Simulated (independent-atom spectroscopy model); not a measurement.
## Data sheet for CeGe₂Au₂ from an independent-atom model

Density 10.977 g/cm³ (from a DFT-relaxed cell); formula mass 680 g/mol; mass fractions Ce 20.6 %, Ge 21.4 %, Au 58.0 %.

**Microprobe k-ratios.** k-ratios are calculated against notional pure-element standards by Monte Carlo with 8000 tracks; absorption is included, secondary fluorescence is not, and H to Be give no line.

Beam 25 keV at normal incidence, take-off angle 52.5°.

| line | mass share (%) | k-ratio | k / mass fraction | escaping fraction | mean depth (nm) |
| --- | --- | --- | --- | --- | --- |
| Ce Lα | 20.6 | 0.187 | 0.91 | 0.79 | 340 |
| Ge Lα | 21.4 | 0.106 | 0.50 | 0.25 | 400 |
| Au Mα | 58.0 | 0.449 | 0.77 | 0.50 | 380 |

**Electron backscattering and penetration.** Simulated by single-scattering Monte Carlo in a thick homogeneous target (6000 tracks per energy, so values carry statistical noise): Dirac partial-wave elastic cross sections of free atoms and continuous slowing down by the Joy-Luo formula, without straggling or secondary electrons. Tracks are followed down to 3 % of the beam energy or 100 eV, whichever is larger.

Beam tilt 45° from the normal.

```
beam (keV)  backscatter coefficient  mean exit energy / beam energy  depth holding 99 % of tracks (nm)  median deposition depth (nm)  radius holding 90 % of exits (nm)
         3                     0.50                            0.75                                 51                            13                                 27
         7                     0.51                            0.77                                170                            45                                 93
        15                     0.53                            0.79                                540                           150                                300
```

Of two timed runs behind this (inputs of 5 atoms), the shorter took 0.64 s of wall time and the longer 3.2 s, on one thread of Intel Xeon at 2.6 GHz (Ice Lake). The hosts were shared with other jobs, which can slow a run.
